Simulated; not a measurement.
A generated cell, not matched to a known phase here, of KNaF$_{2}$: R-3m, hexagonal axes (No. 166), hR4; a = b = 3.5397 Å, c = 21.1006 Å, α = β = 90.00°, γ = 120.00°; Na 3a (0.000, 0.000, 0.000); K 3b (0.000, 0.000, 0.500); F 6c (0.000, 0.000, 0.391). Calculation: r2SCAN (plane waves to 500 eV, PAW, scalar-relativistic). Element references, the lowest calculated here: K (C2/m, a slightly distorted cell of the ambient bcc form), Na (P6₃/mmc, not the ambient form), F (R-3m, a generated molecular cell); gases are represented by their molecular solids.

**Question.** Estimate the formation energy of this R-3m form of KNaF2 from the elements that r2SCAN returns for this input.

**Answer.** -2.49 eV/atom.

A lower structure of this composition may exist.

Static energies, no anion corrections, no zero-point energy. Values are rounded to 0.01 eV/atom. Not shown to be the ambient phase of their composition (a lower form may be missing, and a cell relaxed within its start's symmetry can be a saddle point): KNaF2 (R-3m). The compounds carry no spin polarisation.
